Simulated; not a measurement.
AgI:
```yaml
crystal:
  lattice:
    - [4.65097, 0.00000, 0.00000]
    - [-2.32549, 4.02786, 0.00000]
    - [0.00000, 0.00000, 7.59617]
  atoms:
    - { symbol: Ag, position: [0.33333, 0.66667, 0.00237] }
    - { symbol: Ag, position: [0.66667, 0.33333, 0.50237] }
    - { symbol: I, position: [0.33333, 0.66667, 0.37753] }
    - { symbol: I, position: [0.66667, 0.33333, 0.87753] }
```

Relaxed with r²SCAN. Special points in fractions of this cell's reciprocal vectors: Γ (0.000, 0.000, 0.000); M (0.500, 0.000, 0.000); K (0.333, 0.333, 0.000); A (0.000, 0.000, 0.500); L (0.500, 0.000, 0.500); H (0.333, 0.333, 0.500).

List the band energies nearest the valence-band maximum at these points for r²SCAN in a plane-wave PAW code.

In eV from the valence-band maximum; about four levels below and three above (degenerate sets whole), none deeper than 8.9 eV; points with the same levels are listed once.

```
k                        below                above
-  ---------------------------  -------------------
Γ  -0.67 -0.67 -0.06 0.00 0.00  1.86 3.13 6.34 6.34
M      -2.09 -1.70 -0.97 -0.68       3.80 4.01 5.17
K      -2.44 -1.44 -1.44 -1.24       4.76 4.92 4.92
A      -0.34 -0.34 -0.34 -0.34  3.13 3.13 6.07 6.07
L      -1.18 -1.18 -1.17 -1.17  3.71 3.71 5.32 5.32
H      -1.83 -1.83 -1.07 -1.07  4.41 4.41 6.02 6.02
```

Space group P6_3mc (wurtzite). The cell was relaxed with r²SCAN under the symmetry of its start; of distortions, only those at the zone centre were tested. The run is not spin-polarised. Spin–orbit coupling is left out wherever it is not named.

Potentials: the later of the program's two PAW sets.
